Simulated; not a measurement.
# Is this Rb4P stable against decomposition?

Level of theory: DFT PBE, scalar-relativistic, plane waves, PAW. All cells share a 420 eV cutoff and Γ-centred k meshes spaced at most about 0.3 Å⁻¹ (about 0.25 or finer for metals, 2π included). No spin polarisation.

The zero of energy is the elements' standard structures at the same level; no fitted shifts are applied. The references include black phosphorus.

These are static total energies at zero pressure. The reference form of P is held partly by dispersion forces, which this level lacks.

The competitors are the elements and 5 reference phases of this chemical system (from databases or known types: Rb2P3, Rb3P, Rb3P11, RbP, RbP15), relaxed at the same level; other known phases may be missing.

The candidate was reached from: ordered vacancies on the anion sites of antifluorite.

```cif
data_structure
_symmetry_space_group_name_H-M 'P 1'
_symmetry_Int_Tables_number 1
_cell_length_a 5.8659
_cell_length_b 5.8659
_cell_length_c 8.7727
_cell_angle_alpha 90.000
_cell_angle_beta 90.000
_cell_angle_gamma 90.000
_cell_volume 301.85
loop_
_atom_site_label
_atom_site_type_symbol
_atom_site_fract_x
_atom_site_fract_y
_atom_site_fract_z
_atom_site_occupancy
Rb1 Rb 0.50000 0.00000 0.21571 1
Rb2 Rb 0.00000 0.50000 0.78429 1
Rb3 Rb 0.50000 0.00000 0.78429 1
Rb4 Rb 0.00000 0.50000 0.21571 1
P1 P 0.00000 0.00000 0.00000 1
```

Question: Into what would it decompose?

Answer: Its formation energy is -0.097 eV/atom. The lowest competing mixture at this composition is this:

| phase | space group | source | share of atoms | ΔE_f (eV/atom) |
| --- | --- | --- | --- | --- |
| Rb | - | element | 0.6667 | -0.0019 |
| Rb2P3 | Fmmm (No. 69) | Materials Project | 0.3333 | -0.465 |

The lowest database cell of Rb (-0.0019) lies slightly below the reference, hence the non-zero entry.

The mixture lies at -0.156 eV/atom, and the candidate lies 59 meV/atom above it. The candidate matches no cell in the subsets of the Crystallography Open Database and the Materials Project at hand. It is metastable at best. Checks: no imaginary mode at Γ (other wave vectors untested).
